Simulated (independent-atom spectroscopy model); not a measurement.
# X-ray fluorescence of Zr₆Al₂Fe

Material: Zr₆Al₂Fe, density 5.977 g/cm³ (from a cell in the Crystallography Open Database). Calculated with the Sherman equation for a thick sample under monochromatic light: primary fluorescence only, ideal detector. Only a fixed set of main lines is modelled (Kα, Kβ; from Sc Lℓ, Lη, Lα, Lβ1-4,6,15, Lγ1-3; from Gd Mα and Mβ, which are rough), and Siegbahn partners within 80 eV are merged at their weighted mean. Lines under 1 keV or 0.3 % are left out.

Input settings:

```yaml
task: "xrf"
elements: ["Zr", "Al", "Fe"]
counts: [6, 2, 1]
density: 5.977   # g/cm^3
photon_energy: 22.163   # keV
incidence_angle: 60   # deg
take_off_angle: 40   # deg
```

Conditions: 22.163 keV photons, incidence 60°, take-off 40° from the surface.

```tsv
energy (keV)	assignment	relative intensity	depth (μm)
2.042	Zr Lα1,2	0.35	1.1
6.400	Fe Kα1,2	0.64	4.2
15.691	Zr Kα2	51.9	18
15.775	Zr Kα1	100.0	18
17.662	Zr Kβ1,3	27.7	21
17.969	Zr Kβ2	4.0	21
```

The depth is the 1/e sampling depth of each line in this geometry.

Q: How do the shares of the listed intensity compare with the atomic fractions?

A: Zr: 99.7 % of the intensity, 66.7 % of the atoms; Fe: 0.3 % of the intensity, 11.1 % of the atoms. Excitation, fluorescence yield and absorption in the matrix differ from line to line. No peak is listed for Al (not excited, outside the range or under the cut).
